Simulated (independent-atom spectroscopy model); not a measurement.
Model calculation of the refractive index n = 1 − δ + i β from Henke atomic scattering factors, independent atoms; the tables cover 30 eV to 30 keV.

The intended calculation: Pr₂Mn₃CoGe₄, density 7.35 g/cm³, photon energy 1740 eV.

Q: This was typed. What does the program do?

```yaml
formula: Pr4MnCo3Ge2
density: 7.35   # g/cm3
photon_energy: 1740   # eV
```

A: It runs and returns δ = 3.889e-04, β = 1.468e-04. The atom counts were typed in reverse order, Pr₄MnCo₃Ge₂ for Pr₂Mn₃CoGe₄. The sound input gives δ = 4.028e-04 and β = 1.422e-04.
